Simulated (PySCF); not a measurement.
# What different calculations give for the cation C3H6Cl+ (SMILES C[C+](C)Cl, charge +1, singlet)

**Molecular properties.** Highest occupied level: -13.68 eV (PBE/def2-TZVP, PySCF) [1]. Highest occupied level: -14.00 eV (r2SCAN/def2-TZVP, PySCF) [1]. Mean static polarisability: 47.7 bohr³ (PBE/def2-TZVP, PySCF) [1]. Mean static polarisability: 46.6 bohr³ (r2SCAN/def2-TZVP, PySCF) [1]. Orbital gap: 3.67 eV (PBE/def2-TZVP, PySCF) [1]. Orbital gap: 4.16 eV (r2SCAN/def2-TZVP, PySCF) [1].

[1] gas phase, geometry B3LYP-D3(BJ)/def2-SVP.

Levels differ between rows, so values are not all on one footing.
